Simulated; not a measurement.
TiSe2 (CdI2 type)

```yaml
crystal:
  lattice:
    - [3.54338, 0.00000, 0.00000]
    - [-1.77169, 3.06865, 0.00000]
    - [0.00000, 0.00000, 6.07545]
  atoms:
    - { symbol: Ti, position: [0.00000, 0.00000, 0.00000] }
    - { symbol: Se, position: [0.33333, 0.66667, 0.25039] }
    - { symbol: Se, position: [0.66667, 0.33333, 0.74961] }
```

The slice is a (-1 1 0 2) plane (indices of the conventional cell) through the point (0.333, 0.667, 0.250) (fractional), spanned by u = [110] and v = [1 -1 1] in vectors of this cell: u (3.54 Å) and v (8.64 Å, at 90° to u). It covers one period; positions are fractions (u, v).

The numbers are results of r2SCAN+rVV10 (plane waves to 500 eV, PAW, scalar-relativistic), not measurements. k mesh 15×15×8. Near the nuclei the fields are pseudised (PAW); where an atom keeps semicore shells as valence, they peak there. TiSe2 is run without spin polarisation. TiSe2 was relaxed with its symmetry unable to fall.

### Question
Predict the map of the electrostatic potential energy of an electron, from the cell's mean on the slice.

### Answer
```
|xxx06760xx|
|xx0477740x|
|0036777630|
|0025777520|
|xx0267620x|
|xxx04640xx|
|xxx04540xx|
|xxx04540xx|
|xx0256520x|
|0035777530|
|2357888753|
|0047898740|
|xx0689860x|
|xx0589850x|
|xx0689860x|
|0047999740|
|6689999986|
|8999999999|
|9999999999|
|7889999988|
|0258999852|
|xx0588850x|
|xxx17871xx|
|xxx06760xx|
```
Scale: ten equal steps from -1.00 (start of '0') to 7.72 (end of '9'), in the order '0123456789'. Values: electrostatic potential energy of an electron, from the cell's mean, in eV. The map has 10 points along u (one character each, u = 0 at the left) and 24 along v (v = 0 in the bottom row). Points within 1 Å of a nucleus are blanked (x), as the pseudised field means little there. Values under -1 eV are set to -1. The zero, the cell's mean, hangs on the PAW cores.
